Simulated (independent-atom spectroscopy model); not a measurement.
## Ion backscattering of Er₁₂In₃Fe₂

Material: Er₁₂In₃Fe₂, density 9.049 g/cm³ (from a DFT-relaxed cell). Simulated ion backscattering from a thin film (Rutherford cross sections with L'Ecuyer screening, mean atomic weights, no energy loss or resonances); ideal resolution, and atoms about as light as the ion give no peak.

Conditions: 2 MeV ⁷Li ions, scattering angle 150°.

```tsv
energy (keV)	assignment	relative intensity	kinematic factor	cross section (b/sr)
1248	Fe	2.4	0.6241	2.19
1592	In	13.0	0.7958	7.88
1710	Er	100.0	0.8550	15.1
```

Task: How do the shares of the listed intensity compare with the atomic fractions?

Result: Er: 86.6 % of the intensity, 70.6 % of the atoms; In: 11.3 % of the intensity, 17.6 % of the atoms; Fe: 2.1 % of the intensity, 11.8 % of the atoms. The Rutherford cross section grows roughly as Z².
